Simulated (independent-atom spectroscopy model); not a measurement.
# X-ray reflectivity of C / SrTiO₃

Model calculation of the specular X-ray reflectivity by Parratt recursion with Névot-Croce roughness and Henke factors; no beam divergence or background; θ is the grazing angle of incidence, not 2θ. Photon energy 17479.3 eV; layers from the top.

| layer | density (g/cm³) | thickness (nm) | roughness of its top (nm) |
| --- | --- | --- | --- |
| C | 1.94 | 2.45 | 0.76 |
| SrTiO₃ | 5.12 | substrate | 0.82 |

| θ (°) | log₁₀ R |
| --- | --- |
| 0.1 | -0.03 |
| 0.15 | -0.57 |
| 0.2 | -1.72 |
| 0.25 | -2.45 |
| 0.3 | -3.11 |
| 0.35 | -3.81 |
| 0.4 | -4.62 |
| 0.45 | -5.19 |
| 0.5 | -5.06 |
| 0.55 | -4.98 |
| 0.6 | -5.02 |
| 0.65 | -5.15 |
| 0.7 | -5.33 |
| 0.75 | -5.56 |
| 0.8 | -5.83 |
| 0.85 | -6.14 |
| 0.9 | -6.49 |
| 0.95 | -6.88 |
| 1 | -7.31 |
| 1.05 | -7.79 |
| 1.1 | -8.34 |
| 1.15 | -8.99 |

The reflectivity stays below one half from 0.15° on. Away from its ends the grid shows 1 minimum deeper than 0.02 in log₁₀ R, and log₁₀ R is -9.0 at 1.15°.
